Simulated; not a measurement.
W$_{2}$CTe$_{2}$:
```yaml
crystal:
  lattice:
    - [3.25081, 0.00000, 0.00000]
    - [-1.62541, 2.81529, 0.00000]
    - [0.00000, 0.00000, 39.00000]
  atoms:
    - { symbol: Te, position: [0.00000, 0.00000, 0.41825] }
    - { symbol: W, position: [0.66667, 0.33333, 0.47004] }
    - { symbol: C, position: [0.00000, 0.00000, 0.50000] }
    - { symbol: W, position: [0.33333, 0.66667, 0.52996] }
    - { symbol: Te, position: [0.00000, 0.00000, 0.58175] }
```
Free-standing layer in the xy plane with vacuum along z and no interaction between images.

Relaxed with r²SCAN+D4.

Question: All from plane-wave PAW r²SCAN+D4, unless another level is named. Give the electronic character.

Answer: metallic.

Question: What about the work function?

Answer: 3.67 eV.

Question: What about the gap with spin–orbit coupling?

Answer: none.

Space group P-3m1 (M2XT2 MXene (hcp sites)-type). The layer was typed in or built on a layer type; whether it exists free-standing was not checked. The r²SCAN+D4 relaxation kept the symmetry of its start; whether a distortion lowers the energy is not shown. No spin polarisation was allowed. Scalar-relativistic: spin–orbit coupling is off unless named, which matters more the heavier the elements.

Potentials: the later of the program's two PAW sets.
